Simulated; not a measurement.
A model phase of C$_{3}$H is hexagonal.

Simulated powder pattern, Cu Kα1, λ = 1.54056 Å (kinematic, ideal powder, no thermal factors, no anomalous dispersion; the 18 strongest lines at most, above 1 %, up to 2θ = 90°):

```csv
2θ (°),I/Imax (%)
8.61,100
14.94,12
17.27,2.3
23.96,18
25.50,13
26.02,2.0
28.35,4.0
34.94,1.5
35.66,1.3
40.23,1.7
42.81,1.4
47.37,1.8
49.05,1.4
49.90,1.1
86.05,1.0
```

Q: Assign Miller indices and find the cell.

A: Centring P, a = b = 11.8511 Å, c = 3.7112 Å, α = β = 90.00°, γ = 120.00°. Lines: 8.61° (1 0 -1 0), 14.94° (1 1 -2 0), 17.27° (2 0 -2 0), 23.96° (0001), 25.50° (1 0 -1 1), 26.02° (3 0 -3 0), 28.35° (1 1 -2 1), 34.94° (4 0 -4 0), 35.66° (3 0 -3 1), 40.23° (4 1 -5 0), 42.81° (4 0 -4 1), 47.37° (4 1 -5 1), 49.05° (0002), 49.90° (1 0 -1 2), 86.05° (5 5 -10 1). The structure behind the pattern has space group P6/mmm (No. 191); the lines alone need not fix it.

Relaxed structure: r2SCAN+D4, not spin-polarised. The cell is a decorated prototype, which may or may not be a known phase. Analysis: spglib and pymatgen, 0.01 Å.
